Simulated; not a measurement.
A plane-wave DFT run (scalar-relativistic PAW potentials unless the input names others): input and command.

```yaml
crystal:
  lattice:
    - [2.4887597737, 0.0, 0.0]
    - [0.0, 2.4887597737, 0.0]
    - [0.0, 0.0, 3.5434015479]
  atoms:
    - { symbol: Fe, position: [0.0, 0.0, 0.0], spin: 2.93 }
    - { symbol: Ni, position: [0.5, 0.5, 0.5], spin: 0.75 }
basis:
  ecutwfc: 420
  ecutrho_ratio: 2
kpoints:
  mp_grid: { grid: [16, 16, 12] }
hamiltonian:
  xc: pbe
scf:
  occupations: { method: gaussian, width: 0.1 }
  max_iter: 80
output:
  forces: true
  eigenvalues: true
  stress: true
magnetization:
  spin_polarized: true
relax:
  adjacent_minimum: "off"
  f_tol: 0.01
  max_steps: 30
  cell: { stress_tol: 0.1, fix: [volume] }
```

```bash
dft run input.yaml --threads 1 --pin off --max-ram 2560MiB --backend cpu --events-out ev --progress --plain --runs-dir out
```

Abridged log:
```
Basis set: ecut = 420 eV, 403 PW (Γ), exchange–correlation on 32×32×40 points (8 copies of the dense FFT grid, shifted against one another)
Bands: 23, of which v1, the nominal top of the filled ones, is band 17 counted from 1 (16 counted from 0)
Symmetry: 16 space group operations
k-points: 315 of 3072
SCF iter   1: F=—  HF=-10319.469847 eV  |F-HF|=—  |Δ(HF+E_count)|=         —  Δρ=7.54e-2 (↑4.39e-2 ↓7.54e-2) dr2=1.81e0  dr2_m=1.11e-1  M=3.332 μB ∫|m|=3.475 μB  β_m=0.30  ethr=3.10e-3  ⟨swp⟩=4.7  Hψ=52221  notcnv=0
Mixer restart at iter 1: flushing history
SCF iter   2: F=—  HF=-10318.983462 eV  |F-HF|=—  |Δ(HF+E_count)|=   4.86e-1  Δρ=3.21e-2 (↑2.19e-2 ↓3.21e-2) dr2=2.51e-1  dr2_m=7.02e-2  M=3.356 μB ∫|m|=3.527 μB  β_m=0.34  ethr=3.10e-3  ⟨swp⟩=2.6  Hψ=26245  notcnv=0  defer=845
SCF iter   3: F=—  HF=-10319.542877 eV  |F-HF|=—  |Δ(HF+E_count)|=         —  Δρ=2.10e-2 (↑1.93e-2 ↓2.10e-2) dr2=1.34e-1  dr2_m=4.31e-2  M=3.317 μB ∫|m|=3.518 μB  β_m=0.34  ethr=7.37e-4  ⟨swp⟩=2.5  Hψ=23249  notcnv=0  defer=846
Mixer restart at iter 3: flushing history
SCF iter   4: F=—  HF=-10319.880666 eV  |F-HF|=—  |Δ(HF+E_count)|=   3.38e-1  Δρ=2.35e-2 (↑2.10e-2 ↓2.35e-2) dr2=2.74e-1  dr2_m=1.04e-2  M=3.275 μB ∫|m|=3.494 μB  β_m=0.29  ethr=3.93e-4  ⟨swp⟩=2.9  Hψ=29821  notcnv=0  defer=829
SCF iter   5: F=—  HF=-10319.975355 eV  |F-HF|=—  |Δ(HF+E_count)|=   9.47e-2  Δρ=9.42e-3 (↑9.42e-3 ↓8.15e-3) dr2=9.53e-3  dr2_m=1.10e-2  M=3.278 μB ∫|m|=3.506 μB  β_m=0.28  ethr=3.93e-4  ⟨swp⟩=2.2  Hψ=22525  notcnv=0  defer=828
SCF iter   6: F=—  HF=-10320.216571 eV  |F-HF|=—  |Δ(HF+E_count)|=   2.41e-1  Δρ=7.29e-3 (↑7.29e-3 ↓5.56e-3) dr2=1.54e-2  dr2_m=2.36e-3  M=3.250 μB ∫|m|=3.502 μB  β_m=0.59  ethr=2.80e-5  ⟨swp⟩=2.0  Hψ=29230  notcnv=0  defer=829
SCF iter   7: F=—  HF=-10320.338492 eV  |F-HF|=—  |Δ(HF+E_count)|=   1.22e-1  Δρ=3.90e-3 (↑3.90e-3 ↓2.51e-3) dr2=5.25e-3  dr2_m=4.36e-4  M=3.216 μB ∫|m|=3.494 μB  β_m=0.59  ethr=2.80e-5  ⟨swp⟩=2.0  Hψ=27866  notcnv=0  defer=830
SCF iter   8: F=—  HF=-10320.339633 eV  |F-HF|=—  |Δ(HF+E_count)|=   1.14e-3  Δρ=7.73e-4 (↑2.91e-4 ↓7.73e-4) dr2=1.78e-4  dr2_m=2.20e-5  M=3.216 μB ∫|m|=3.499 μB  β_m=0.62  ethr=1.54e-5  ⟨swp⟩=2.2  Hψ=23177  notcnv=0  defer=822
   ...
SCF iter   6: F=-10320.339887 eV  HF=-10320.339887 eV  |F-HF|=6.32e-8  |Δ(HF+E_count)|=   1.60e-8  Δρ=1.43e-5 (↑3.08e-6 ↓1.43e-5) dr2=6.77e-8  dr2_m=6.59e-9  M=3.211 μB ∫|m|=3.495 μB  ethr=1.54e-11  ⟨swp⟩=1.9  Hψ=42813  notcnv=0
SCF 3 converged in 6 iterations: F = -10320.339887 eV  dr2 = 6.77e-8
relax step   3: F+E_penalty+E_count = -10320.33988659 eV  Δ(F+E_penalty+E_count) = -1.984e-5 eV  max|allowed force component| = 1.616e-27 eV/Å  Δτ_max = 0.0000 Å  P = +6.608 GPa  Ω = 21.948 Å³  energy of the carried Pulay correction = +3.487e-7 eV  fix = [volume]  reactions: volume +6.608 GPa (6 SCF iters, dr2 threshold 7.15e-8 eV, accepted)
Initial wavefunctions: pseudopotential atomic-orbital guess (no wavefunctions were taken with the density)
SCF iter   1: F=—  HF=-10320.339885 eV  |F-HF|=—  |Δ(HF+E_count)|=         —  Δρ=3.31e-6 (↑1.95e-6 ↓3.31e-6) dr2=1.14e-9  dr2_m=9.40e-10  M=3.211 μB ∫|m|=3.495 μB  β_m=0.65  ethr=7.20e-10  ⟨swp⟩=4.1  Hψ=108874  notcnv=0
SCF iter   2: F=—  HF=-10320.339885 eV  |F-HF|=—  |Δ(HF+E_count)|=   1.61e-9  Δρ=2.23e-6 (↑2.23e-6 ↓1.12e-6) dr2=3.89e-10  dr2_m=4.36e-10  M=3.211 μB ∫|m|=3.495 μB  β_m=0.58  ethr=3.34e-12  ⟨swp⟩=2.1  Hψ=23320  notcnv=0
SCF iter   3: F=—  HF=-10320.339885 eV  |F-HF|=—  |Δ(HF+E_count)|=  2.58e-10  Δρ=2.05e-6 (↑8.41e-7 ↓2.05e-6) dr2=1.21e-9  dr2_m=9.75e-11  M=3.211 μB ∫|m|=3.495 μB  β_m=0.51  ethr=1.14e-12  ⟨swp⟩=2.0  Hψ=25250  notcnv=0
SCF iter   4: F=—  HF=-10320.339885 eV  |F-HF|=—  |Δ(HF+E_count)|=  1.06e-10  Δρ=4.80e-7 (↑4.80e-7 ↓4.60e-7) dr2=5.89e-11  dr2_m=1.63e-11  M=3.211 μB ∫|m|=3.495 μB  β_m=0.57  ethr=1.14e-12  ⟨swp⟩=2.0  Hψ=24347  notcnv=0
SCF iter   5: F=—  HF=-10320.339885 eV  |F-HF|=—  |Δ(HF+E_count)|=  4.00e-11  Δρ=4.34e-7 (↑4.34e-7 ↓2.45e-7) dr2=1.73e-11  dr2_m=1.58e-11  M=3.211 μB ∫|m|=3.495 μB  β_m=0.53  ethr=1.00e-12  ⟨swp⟩=2.4  Hψ=18858  notcnv=0
SCF iter   6: F=—  HF=-10320.339885 eV  |F-HF|=—  |Δ(HF+E_count)|=  1.46e-11  Δρ=1.01e-7 (↑7.85e-8 ↓1.01e-7) dr2=2.20e-12  dr2_m=8.23e-13  M=3.211 μB ∫|m|=3.495 μB  β_m=0.70  ethr=1.00e-12  ⟨swp⟩=1.0  Hψ=14490  notcnv=0
SCF iter   7: F=-10320.339885 eV  HF=-10320.339885 eV  |F-HF|=6.91e-11  |Δ(HF+E_count)|=  1.46e-11  Δρ=4.47e-7 (↑1.31e-7 ↓4.47e-7) dr2=7.36e-11  dr2_m=5.12e-12  M=3.211 μB ∫|m|=3.495 μB  ethr=1.00e-12  ⟨swp⟩=2.1  Hψ=42186  notcnv=0
SCF 4 converged in 7 iterations: F = -10320.339885 eV  dr2 = 7.36e-11
SCF converged after 7 iterations
Magnetization: 3.2110 μB (18.6055 up, 15.3945 down)
Absolute magnetization: 3.4953 μB (∫|ρ↑−ρ↓|, with the PAW one-centre terms)
Spin contamination: 0.0768 ħ² per cell (⟨S²⟩ above its minimum at these occupations)
Per-site moments (μB) at R_I (Å): [(2.60915368, 1.02571579), (0.68400907, 1.02571579)]
Free energy (F): -10320.339885 eV
Harris-Foulkes:  -10320.339885 eV  (|F-HF|=6.91e-11)
Internal energy: -10320.333439 eV  (E = F + TS)
E sigma→0 (E₀):  -10320.336662 eV
Entropy (-TS):   -0.006446 eV (-3.223 meV/atom)
Fermi energy:    18.821940 eV
--- Forces (eV/Å), atoms counted from 1 ---
  atom   1  Fe     0.00000000     0.00000000     0.00000000
  atom   2  Ni     0.00000000     0.00000000     0.00000000
--- Stress (GPa, compression-positive) ---
        6.607304       0.000000       0.000000
        0.000000       6.607304       0.000000
        0.000000       0.000000       6.609259
  P = ⅓ Tr σ = 6.6080 GPa (66.080 kbar)
--- Relaxed structure (3 steps of the walk, 3 accepted, 1 SCFs on fresh bases) ---
  F+E_penalty+E_count = -10320.33988504 eV   max|allowed force component| = 6.311e-30 eV/Å   (the final SCF, on the basis selected at the relaxed cell)
  cell:  # Å, volume = 21.9476 Å³
    - [2.48658374, 0.0, 0.0]
    - [0.0, 2.48658374, 0.0]
    - [0.0, 0.0, 3.54960597]
  atoms:
    - { symbol: Fe, position: [0.0, 0.0, 0.0] }
    - { symbol: Ni, position: [0.5, 0.5, 0.5] }
```

Q: What should be changed?

A: The fault is a density cutoff too low for products of the waves, which reach up to 4 times the waves' cutoff (basis.ecutrho_ratio: not typed → 2, the first being the value of the sound run). Setting it back cures it. The log, from which this was withheld above, says: «Warning: basis.ecutrho_ratio = 2 (ecutrho = 840 eV) is below the records' recommended 1680 eV» «settings of this run that can trade accuracy for cost: basis.ecutrho_ratio < 4. Do not mix this run's numbers with those of runs without the same settings; the input reference describes each key» The run converged all the same, with an energy at zero smearing 4.16 meV/atom below the reference's, pressure 6.61 GPa, largest force 0.000 eV/Å, no gap on the mesh, so convergence alone doesn't show that an input is right. 

The run took 2.6 min on 1 thread of Arm Neoverse V1 (shared host), peak memory 0.59 GiB.